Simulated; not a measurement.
# Bi-209 NMR of the central transition in Bi2S3

Cell: a COD entry, ions relaxed with PBE at fixed cell.

Space group Pnma (No. 62); a = 11.3450, b = 3.9940, c = 11.1930 Å.

```csv
site,Wyckoff,site symmetry,x,y,z
Bi1,4c,.m.,0.4866,0.2500,0.3251
Bi5,4c,.m.,0.3388,0.7500,0.0320
S9,4c,.m.,0.2845,0.2500,0.1922
S13,4c,.m.,0.5498,0.7500,0.1292
S17,4c,.m.,0.3780,0.7500,0.4438
```

One atom of each set is listed.

The numbers come from a DFT calculation (r2SCAN, plane waves and PAW, scalar-relativistic, 500 eV cutoff, Γ-centred 3×7×3 k-points, Fermi–Dirac smearing 0.02 eV).

Bi-209 has I = 9/2 and Q = -516.0 mb (Pyykkö 2018); at 11.7 T its Larmor frequency is ν₀ = 81.5 MHz (from the bare nuclear moment; shielding lowers the observed one by a per cent or two). Only the quadrupole interaction is simulated: positions count from each site's isotropic chemical shift, and shift anisotropy, dipolar and J coupling are left out.

Problem. Give C_Q, η, the quadrupolar product P_Q = |C_Q|(1 + η²/3)^½, the second-order isotropic shift and the breadth of the pattern (static powder) for each Bi site.

Solution. 

```json
{"site": "Bi1", "first shell": "7 S at 2.70–3.38 Å", "C_Q (MHz)": "-112", "η": "0.97", "P_Q (MHz)": "128", "δ_QIS (ppm)": "-3429", "breadth (kHz)": "2094"}
{"site": "Bi5", "first shell": "7 S at 2.63–3.32 Å", "C_Q (MHz)": "278", "η": "0.08", "P_Q (MHz)": "278", "δ_QIS (ppm)": "-16161", "breadth (kHz)": "7321"}
```

δ_QIS = −(ν_Q²/30ν₀²)[I(I+1) − 3/4](1 + η²/3) × 10⁶ ppm with ν_Q = 3|C_Q|/[2I(2I−1)]; it falls as 1/B₀² in ppm, and the breadth as 1/B₀ in kHz.

Spin–orbit coupling is left out, which by the program's warning shifts gradients at and beside heavy atoms such as Bi by some per cent, and by up to a factor of two. Newer work puts Q(²⁰⁹Bi) near −420 mb, which would lower these couplings by about a fifth.

Time and hardware: the run behind this (20 atoms in its input) took 2.6 min on 2 threads of Intel Xeon at 2.5 GHz (Skylake/Cascade Lake), with a peak memory of 2.4 GiB. The command was `dft run input.yaml --threads 2 --pin off --max-ram 5120MiB --backend cpu --events-out ev --progress --plain --runs-dir out`. The host was shared, and the program was a development build.
